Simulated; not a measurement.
CaMg2Bi2:
```yaml
crystal:
  lattice:
    - [4.79075, 0.00000, 0.00000]
    - [-2.39538, 4.14892, 0.00000]
    - [0.00000, 0.00000, 7.72690]
  atoms:
    - { symbol: Mg, position: [0.33333, 0.66667, 0.62792] }
    - { symbol: Mg, position: [0.66667, 0.33333, 0.37208] }
    - { symbol: Bi, position: [0.33333, 0.66667, 0.23943] }
    - { symbol: Bi, position: [0.66667, 0.33333, 0.76057] }
    - { symbol: Ca, position: [0.00000, 0.00000, 0.00000] }
```

Relaxed with PBE. Special points in fractions of this cell's reciprocal vectors: Γ (0.000, 0.000, 0.000); M (0.500, 0.000, 0.000); K (0.333, 0.333, 0.000); A (0.000, 0.000, 0.500); L (0.500, 0.000, 0.500); H (0.333, 0.333, 0.500).

Problem. List the band energies nearest the valence-band maximum at these points for DFT-PBE with PAW potentials.

Solution. In eV from the valence-band maximum; about four levels below and three above (degenerate sets whole), none deeper than 8.9 eV; points with the same levels are listed once.

```tsv
k	below	above
Γ	-1.18 -1.18 -0.09 -0.09 0.00	0.44 0.84 2.14
M	-2.58 -1.85 -1.75 -1.11	0.71 2.10 2.24
K	-3.30 -2.09 -2.09 -1.89	1.54 2.67 2.67
A	-0.88 -0.88 -0.58 -0.58	0.96 1.60 2.19 2.19
L	-1.78 -1.70 -1.16 -1.09	1.21 1.24 1.51
H	-2.78 -2.71 -1.21 -1.21	1.65 1.65 2.75
```

Space group P-3m1. The workflow started from an entry of the Crystallography Open Database (COD). Its standing as an ambient phase is unchecked. Symmetry was held in the PBE relaxation; its stability against distortions is not shown here. Spin–orbit coupling is left out wherever it is not named.

Potentials: the later of the program's two PAW sets.
